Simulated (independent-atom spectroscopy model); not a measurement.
Peak areas are calculated for a homogeneous solid (computed cross sections, dipole angular factors, TPP-2M paths, tabulated binding energies of the elements, no chemical shifts). The TPP-2M gap parameter is set to 0, which shortens the paths if the solid is an insulator. Listed are full shells bound by more than 14 eV, with kinetic energy above 150 eV and area above 1 % of the strongest (a doublet is listed only if both partners pass the cuts on binding and kinetic energy, and then whole if its stronger partner passes 1 %); Auger lines and the 2s levels of N, O and F are left out, and shallow levels are bands in real solids. Conditions: photon energy 1253.6 eV, 54.7° between source and analyser; density 2.58 g/cm³.

Task: Every element of the compound shows at least one peak. Which elements are present, and in what ratio?

```csv
binding energy (eV),relative intensity
25.4,8.1
44.3,4.9
72.6,13.5
117.8,15.7
346.2,42.9
349.7,21.9
438.4,26.7
532.0,100.0
```

In this model the signal per atom, relative to the largest, is 1.00 for the peak at 346.2, 0.245 for the peak at 117.8, 0.718 for the peak at 532.0.

Result: Ca₄Al₆O₁₃. Assignments: 25.4 Ca 3p, 44.3 Ca 3s, 72.6 Al 2p, 117.8 Al 2s, 346.2 Ca 2p3/2, 349.7 Ca 2p1/2, 438.4 Ca 2s, 532.0 O 1s. Intensity over signal per atom gives Ca 42.9/1.00 ≈ 43, Al 15.7/0.245 ≈ 64, O 100.0/0.718 ≈ 140, in the ratio 4 : 6 : 13.
